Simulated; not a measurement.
Si4P4Os in space group P1 (No. 1; Pearson symbol aP9) at seven volumes, LDA in a plane-wave PAW code, shape and atoms relaxed at each. One row is withheld.

```json
[
 {"V (Å³/atom)": "14.934", "P (GPa)": "16.32"},
 {"V (Å³/atom)": "15.427", "P (GPa)": "?"},
 {"V (Å³/atom)": "15.919", "P (GPa)": "4.61"},
 {"V (Å³/atom)": "16.411", "P (GPa)": "0.00"},
 {"V (Å³/atom)": "16.904", "P (GPa)": "-3.93"},
 {"V (Å³/atom)": "17.396", "P (GPa)": "-7.26"},
 {"V (Å³/atom)": "17.888", "P (GPa)": "-10.08"}
]
```

Q: Fit the shown pressures and predict the withheld one.

A: P = (3/2)B₀(x^(7/2) − x^(5/2))[1 + (3/4)(B′ − 4)(x − 1)] with x = (V₀/V)^(2/3). Least squares on the six rows gives V₀ = 16.411 Å³/atom, B₀ = 141 GPa, B′ = 4.32. At V = 15.427, x = 1.0421 and P = 9.97 GPa. The run itself gave 10.01 GPa.

The workflow started from a Materials Project entry (that database holds measured and hypothetical structures alike); the Crystallography Open Database copy checked does not list it. With Si and P taken as one species the cell has the higher symmetry P-1, so it may be an ordered model of a mixed-site phase. Whether it is the stable phase at ambient conditions was not checked. Symmetry was held in the LDA relaxation; phonons on a q-mesh show no instability. The run is not spin-polarised. Spin–orbit coupling is left out wherever it is not named.

Potentials: the later of the program's two PAW sets.
